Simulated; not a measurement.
A run. Input:

Input:
```yaml
crystal:
  lattice:
    - [4.6639509185, 0.0, 0.0]
    - [0.0, 4.6639509185, 0.0]
    - [0.0, 0.0, 4.6639509185]
  atoms:
    - { symbol: Si, position: [0.1619542036, 0.3380457964, 0.6619542036] }
    - { symbol: Si, position: [0.3380457964, 0.6619542036, 0.1619542036] }
    - { symbol: Si, position: [0.6619542036, 0.1619542036, 0.3380457964] }
    - { symbol: Si, position: [0.8380457964, 0.8380457964, 0.8380457964] }
    - { symbol: Ru, position: [0.8693143489, 0.6306856511, 0.3693143489] }
    - { symbol: Ru, position: [0.6306856511, 0.3693143489, 0.8693143489] }
    - { symbol: Ru, position: [0.3693143489, 0.8693143489, 0.6306856511] }
    - { symbol: Ru, position: [0.1306856511, 0.1306856511, 0.1306856511] }
kpoints:
  mp_grid: { grid: [6, 6, 6] }
basis: { xc_grid: 2 }
hamiltonian:
  xc: lda
  pseudopotentials: { kind: paw }
scf:
  occupations: { method: gaussian, width: 0.01 }
relax:
  f_tol: 0.002
  max_steps: 60
  cell: { stress_tol: 0.015 }
output: { eigenvalues: true }
```

Output (shortened):

```
Pseudopotential: Si, paw, valence charge 4
Pseudopotential: Ru, paw, valence charge 16
Functional definition: SPW92
Crystal: 8 atoms, lattice volume = 101.452 Å³
Basis set: ecut = 420 eV, 1935 PW (Γ), exchange–correlation on 64×64×64 points (8 copies of the dense FFT grid, shifted against one another)
Bands: 48, of which v1, the nominal top of the filled ones, is band 40 counted from 1 (39 counted from 0)
Symmetry: 12 space group operations
Space group: P213 (ITA 198), of the structure as read, at distance tolerance 4.7e-5 Å
k-points: 24 of 216 (time reversal used)
SCF iter   1: F=—  HF=-25473.347022 eV  |F-HF|=—  |Δ(HF+E_count)|=         —  Δρ=1.18e-2  dr2=8.66e-2  ethr=1.77e-3  ⟨swp⟩=6.4  Hψ=4340  notcnv=0
preconditioner: auto → Resta (q_TF=auto, 2.622 Å⁻¹)
SCF iter   2: F=—  HF=-25473.329835 eV  |F-HF|=—  |Δ(HF+E_count)|=   1.72e-2  Δρ=5.77e-3  dr2=1.98e-2  ethr=1.08e-4  ⟨swp⟩=2.0  Hψ=1469  notcnv=0  defer=67
SCF iter   3: F=—  HF=-25473.324979 eV  |F-HF|=—  |Δ(HF+E_count)|=   4.86e-3  Δρ=8.23e-4  dr2=4.90e-4  ethr=2.48e-5  ⟨swp⟩=2.0  Hψ=1784  notcnv=0  defer=67
SCF iter   4: F=—  HF=-25473.324825 eV  |F-HF|=—  |Δ(HF+E_count)|=   1.54e-4  Δρ=1.39e-4  dr2=1.54e-5  ethr=6.12e-7  ⟨swp⟩=2.0  Hψ=1948  notcnv=0  defer=67
SCF iter   5: F=—  HF=-25473.324816 eV  |F-HF|=—  |Δ(HF+E_count)|=   9.10e-6  Δρ=2.76e-5  dr2=4.56e-7  ethr=1.93e-8  ⟨swp⟩=2.0  Hψ=1704  notcnv=0  defer=67
SCF iter   6: F=-25473.324816 eV  HF=-25473.324816 eV  |F-HF|=2.48e-8  |Δ(HF+E_count)|=   1.12e-7  Δρ=6.48e-6  dr2=3.99e-8  ethr=1.25e-10  ⟨swp⟩=9.0  Hψ=4874  notcnv=0
SCF 1 converged in 6 iterations: F = -25473.324816 eV  dr2 = 3.99e-8
relax step   1: F+E_penalty+E_count = -25473.32481576 eV  Δ(F+E_penalty+E_count) = +0.000e0 eV  max|allowed force component| = 3.751e-3 eV/Å  Δτ_max = 0.0000 Å  P = -0.002 GPa  Ω = 101.452 Å³  (6 SCF iters, dr2 threshold 1.00e-7 eV, accepted)
Crystal: 8 atoms, lattice volume = 101.444 Å³
iter 1 solved again at ethr=1.86e-9 eV; its pass at ethr=3.10e-3 eV (dr2=1.49e-6 eV) is discarded
SCF iter   1: F=—  HF=-25473.324825 eV  |F-HF|=—  |Δ(HF+E_count)|=         —  Δρ=7.81e-5  dr2=1.54e-6  ethr=1.86e-9  ⟨swp⟩=2.0  Hψ=4863  notcnv=0
preconditioner: auto → Resta (q_TF=auto, 2.622 Å⁻¹)
SCF iter   2: F=—  HF=-25473.324825 eV  |F-HF|=—  |Δ(HF+E_count)|=   2.36e-7  Δρ=4.17e-5  dr2=4.87e-7  ethr=1.86e-9  ⟨swp⟩=1.0  Hψ=1152  notcnv=0
SCF iter   3: F=—  HF=-25473.324825 eV  |F-HF|=—  |Δ(HF+E_count)|=   1.10e-7  Δρ=2.66e-6  dr2=5.40e-9  ethr=6.08e-10  ⟨swp⟩=2.0  Hψ=1958  notcnv=0
iter 4 did not close the SCF: its close was put off for the readings that it lacked (scf_convergence_deferred on its scf_iter line)
SCF iter   4: F=-25473.324825 eV  HF=-25473.324825 eV  |F-HF|=1.56e-10  |Δ(HF+E_count)|=   1.48e-9  Δρ=5.74e-7  dr2=2.67e-10  ethr=6.75e-12  ⟨swp⟩=2.2  Hψ=1610  notcnv=0
iter 5 did not close the SCF: its close was put off for the readings that it lacked (scf_convergence_deferred on its scf_iter line)
SCF iter   5: F=-25473.324825 eV  HF=-25473.324825 eV  |F-HF|=3.64e-12  |Δ(HF+E_count)|=  6.55e-11  Δρ=1.37e-7  dr2=1.01e-11  ethr=1.00e-12  ⟨swp⟩=2.0  Hψ=1881  notcnv=0
SCF iter   6: F=-25473.324825 eV  HF=-25473.324825 eV  |F-HF|=7.28e-12  |Δ(HF+E_count)|=    0.00e0  Δρ=2.60e-8  dr2=6.89e-13  ethr=1.00e-12  ⟨swp⟩=1.8  Hψ=2466  notcnv=0
SCF 2 converged in 6 iterations: F = -25473.324825 eV  dr2 = 6.89e-13
relax step   2: F+E_penalty+E_count = -25473.32482511 eV  Δ(F+E_penalty+E_count) = -9.349e-6 eV  max|allowed force component| = 1.934e-3 eV/Å  Δτ_max = 0.0003 Å  P = +0.007 GPa  Ω = 101.444 Å³  energy of the carried Pulay correction = +2.393e-6 eV  (6 SCF …
Crystal: 8 atoms, lattice volume = 101.444 Å³
iter 1 solved again at ethr=1.14e-7 eV; its pass at ethr=3.10e-3 eV (dr2=9.10e-5 eV) is discarded
SCF iter   1: F=—  HF=-25473.324824 eV  |F-HF|=—  |Δ(HF+E_count)|=         —  Δρ=2.52e-7  dr2=4.37e-11  ethr=1.14e-7  ⟨swp⟩=3.3  Hψ=7824  notcnv=0
preconditioner: auto → Resta (q_TF=auto, 2.622 Å⁻¹)
SCF iter   2: F=—  HF=-25473.324825 eV  |F-HF|=—  |Δ(HF+E_count)|=   1.11e-6  Δρ=1.45e-7  dr2=1.88e-11  ethr=1.00e-12  ⟨swp⟩=3.7  Hψ=2842  notcnv=0
SCF iter   3: F=—  HF=-25473.324825 eV  |F-HF|=—  |Δ(HF+E_count)|=  3.64e-12  Δρ=9.26e-8  dr2=7.28e-12  ethr=1.00e-12  ⟨swp⟩=1.0  Hψ=1152  notcnv=0
iter 4 did not close the SCF: its close was put off for the readings that it lacked (scf_convergence_deferred on its scf_iter line)
SCF iter   4: F=-25473.324825 eV  HF=-25473.324825 eV  |F-HF|=0.00e0  |Δ(HF+E_count)|=  3.64e-12  Δρ=2.52e-8  dr2=4.65e-13  ethr=1.00e-12  ⟨swp⟩=1.0  Hψ=1152  notcnv=0
iter 5 did not close the SCF: its close was put off for the readings that it lacked (scf_convergence_deferred on its scf_iter line)
SCF iter   5: F=-25473.324825 eV  HF=-25473.324825 eV  |F-HF|=0.00e0  |Δ(HF+E_count)|=  7.28e-12  Δρ=1.44e-8  dr2=1.87e-13  ethr=1.00e-12  ⟨swp⟩=1.0  Hψ=1152  notcnv=0
iter 6 did not close the SCF: its close was put off for the readings that it lacked (scf_convergence_deferred on its scf_iter line)
SCF iter   6: F=-25473.324825 eV  HF=-25473.324825 eV  |F-HF|=1.09e-11  |Δ(HF+E_count)|=  3.64e-12  Δρ=7.09e-9  dr2=4.03e-14  ethr=1.00e-12  ⟨swp⟩=1.0  Hψ=1152  notcnv=0
iter 7 did not close the SCF: its close was put off for the readings that it lacked (scf_convergence_deferred on its scf_iter line)
SCF iter   7: F=-25473.324825 eV  HF=-25473.324825 eV  |F-HF|=7.28e-12  |Δ(HF+E_count)|=  3.64e-12  Δρ=4.92e-9  dr2=1.99e-14  ethr=1.00e-12  ⟨swp⟩=1.0  Hψ=1152  notcnv=0
SCF iter   8: F=-25473.324825 eV  HF=-25473.324825 eV  |F-HF|=3.64e-12  |Δ(HF+E_count)|=    0.00e0  Δρ=3.01e-9  dr2=6.71e-15  ethr=1.00e-12  ⟨swp⟩=2.0  Hψ=3353  notcnv=0
SCF 3 converged in 8 iterations: F = -25473.324825 eV  dr2 = 6.71e-15
relax step   3: F+E_penalty+E_count = -25473.32482511 eV  Δ(F+E_penalty+E_count) = -3.638e-12 eV  max|allowed force component| = 1.935e-3 eV/Å  Δτ_max = 0.0000 Å  P = +0.007 GPa  Ω = 101.444 Å³  stress off target by 7.05e-3 GPa  SCF on the basis re-selected …
basis re-selected at this cell: Δ(F+E_penalty+E_count) = -3.638e-12 eV, ΔP =  0.000 GPa vs the last step
the relaxation is at rest under the 12 symmetry operations that the run kept from its start: a minimum is not shown …
SCF converged after 8 iterations
Stability not checked: this state was not tested for a lower state beside it, because too few of the mixer's solves of this state at the end of the SCF gave a …
Free energy (F): -25473.324825 eV
Harris-Foulkes:  -25473.324825 eV  (|F-HF|=3.64e-12)
Internal energy: -25473.324825 eV  (E = F + TS)
E sigma→0 (E₀):  -25473.324825 eV
Fermi energy:    18.621332 eV
--- Per-component energies (eV) ---
  E_band       = -331.170193
  E_kinetic    = 2253.380176
  E_local      = -6918.692086  (includes V_loc(G=0)·N_el)
  E_nonlocal   = 1501.170430
  E_hartree    = 2454.652607
  E_xc         = -991.251770
  E_vxc        = -1162.465578  (∫ρ·V_xc dr)
  E_paw        = -15312.400023  (= ΣΔE_a)
  E_vpaw       = -913.867515  (= ΣTr[D̂ρ^β])
  E_aug_tail   = -0.000826  (compensation charges beyond the density's cutoff)
  E_ewald      = -8462.807395
  E_core_change = 2.624063  (= ΣΔE_core)
  E_smearing   =  0.000000  (= −TS)
  E_closure    = 0.000000  (closes the sum)
  Σ components = -25473.324825   (vs F -25473.324825, Δ=0.00e0)
  [band-id]    e_kinetic+e_local+e_nonlocal+2·e_hartree+e_vxc+e_vpaw+e_augmentation_tail = -331.170186   (vs E_band -331.170193, Δ=7.03e-6)
--- Forces (eV/Å), atoms counted from 1 ---
  atom   1  Si     0.00047362    -0.00047362     0.00047362
  atom   2  Si    -0.00047362     0.00047362     0.00047362
  atom   3  Si     0.00047362     0.00047362    -0.00047362
  atom   4  Si    -0.00047362    -0.00047362    -0.00047362
  atom   5  Ru    -0.00193470     0.00193470    -0.00193470
  atom   6  Ru     0.00193470    -0.00193470    -0.00193470
  atom   7  Ru    -0.00193470    -0.00193470     0.00193470
  atom   8  Ru     0.00193470     0.00193470     0.00193470
  max |Σ_I F_I| component: 1.64e-16 eV/Å
--- Stress (GPa, compression-positive) ---
        0.007046       0.000000       0.000000
        0.000000       0.007046       0.000000
        0.000000       0.000000       0.007046
  P = ⅓ Tr σ = 0.0070 GPa (0.070 kbar)
--- Band table (eV; the first three rows and the last of 24) ---
  k-point 0: bands = ["-54.0518", "-53.9943", "-53.9943", "-53.9943", "-24.3710", "-24.3710", "-24.3710", "-24.1921", "-24.1921", "-24.1921", "-24.1697", "-24.0160", "-24.0160", "-23.9448", "-23.9448", "-23.9448", "5.8251", "10.0184", "10.0184", "10.0184", …
  k-point 1: bands = ["-54.0489", "-54.0036", "-53.9934", "-53.9889", "-24.3953", "-24.3762", "-24.3353", "-24.2259", "-24.2058", "-24.1769", "-24.1448", "-24.0138", "-24.0044", "-23.9535", "-23.9532", "-23.9414", "6.0295", "9.3602", "10.0516", "10.5073", …
  k-point 2: bands = ["-54.0407", "-54.0158", "-53.9910", "-53.9872", "-24.4048", "-24.3886", "-24.2952", "-24.2391", "-24.2335", "-24.1984", "-24.0920", "-24.0145", "-23.9805", "-23.9720", "-23.9640", "-23.9455", "6.6153", "8.4830", "10.1721", "10.6696", …
  k-point 23: bands = ["-54.0087", "-54.0087", "-54.0087", "-54.0087", "-24.3545", "-24.3545", "-24.3545", "-24.3545", "-24.1383", "-24.1383", "-24.1383", "-24.1383", "-23.9409", "-23.9409", "-23.9409", "-23.9409", "9.3731", "9.3731", "9.3731", "9.3731", …
--- Relaxed structure (2 steps of the walk, 2 accepted, 1 SCFs on fresh bases) ---
  F+E_penalty+E_count = -25473.32482511 eV   max|allowed force component| = 1.935e-3 eV/Å   (the final SCF, on the basis selected at the relaxed cell)
  cell:  # Å, volume = 101.4442 Å³
    - [4.663827078374492, 0.0, 0.0]
    - [0.0, 4.663827078374492, 0.0]
    - [0.0, 0.0, 4.663827078374492]
  atoms:
    - { symbol: Si, position: [0.1619609592845711, 0.33803904071542884, 0.6619609592845711] }
    - { symbol: Si, position: [0.33803904071542884, 0.6619609592845711, 0.1619609592845711] }
    - { symbol: Si, position: [0.6619609592845711, 0.1619609592845711, 0.33803904071542884] }
    - { symbol: Si, position: [0.8380390407154289, 0.8380390407154289, 0.8380390407154289] }
    - { symbol: Ru, position: [0.8692723083794475, 0.6307276916205526, 0.3692723083794473] }
    - { symbol: Ru, position: [0.6307276916205526, 0.3692723083794473, 0.8692723083794475] }
    - { symbol: Ru, position: [0.3692723083794473, 0.8692723083794475, 0.6307276916205526] }
    - { symbol: Ru, position: [0.1307276916205527, 0.1307276916205527, 0.1307276916205527] }
```

Cost: around 21 core-seconds (rough) on shared cores.

Space group P2_13. Symmetry was held in the LDA relaxation. The run is not spin-polarised. Spin–orbit coupling is left out wherever it is not named.

Potentials: the later of the program's two PAW sets.

The program is a plane-wave DFT code.
